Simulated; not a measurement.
Q: GaAs (rock salt, Fm-3m) is relaxed with DFT-PBEsol with PAW potentials. What lattice parameters of the conventional cell result?

A: a = 5.304 Å.

Q: Is it a metal or does it have a gap at this level?

A: No gap at this level.

The start of the workflow was typed in or built on a structure type; neither database checked (COD, Materials Project) lists it. It is not the phase usual at ambient conditions (space group No. 216). The PBEsol relaxation kept the symmetry of its start; of distortions, only those at the zone centre were tested. Scalar-relativistic: spin–orbit coupling is off unless named, which matters more the heavier the elements.

Potentials: the earlier of the program's two PAW sets. The files were generated under PBE; for other functionals the program regenerates the frozen cores, and for LDA and PBEsol the local potential too.
